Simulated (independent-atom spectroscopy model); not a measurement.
X-ray reflectivity of Sc / Si

Calculated: specular X-ray reflectivity by Parratt recursion with Névot-Croce roughness and Henke factors; no beam divergence or background; θ is the grazing angle of incidence, not 2θ. Photon energy 6930.3 eV; layers from the top.

```tsv
layer	density (g/cm³)	thickness (nm)	roughness of its top (nm)
Sc	2.98	3.79	0.55
Si	2.33	substrate	0.64
```

(θ (°), log₁₀ R): (0.100, -0.03), (0.150, -0.05), (0.200, -0.07), (0.250, -0.15), (0.300, -0.96), (0.350, -1.37), (0.400, -1.65), (0.450, -1.87), (0.500, -2.06), (0.550, -2.23), (0.600, -2.38), (0.650, -2.53), (0.700, -2.67), (0.750, -2.80), (0.800, -2.93), (0.850, -3.07), (0.900, -3.20), (0.950, -3.33), (1.000, -3.47), (1.050, -3.60), (1.100, -3.74), (1.150, -3.87), (1.200, -4.00), (1.250, -4.13), (1.300, -4.26), (1.350, -4.37), (1.400, -4.48), (1.450, -4.57), (1.500, -4.65), (1.550, -4.73), (1.600, -4.79), (1.650, -4.85), (1.700, -4.91), (1.750, -4.97), (1.800, -5.02), (1.850, -5.08), (1.900, -5.15), (1.950, -5.21), (2.000, -5.28), (2.050, -5.36), (2.100, -5.44), (2.150, -5.53), (2.200, -5.62), (2.250, -5.71), (2.300, -5.81), (2.350, -5.91), (2.400, -6.01), (2.450, -6.12), (2.500, -6.22), (2.550, -6.33)

The reflectivity stays below one half from 0.3° on. Away from its ends the grid shows no minima deeper than 0.02 in log₁₀ R, and log₁₀ R is -6.3 at 2.55°.
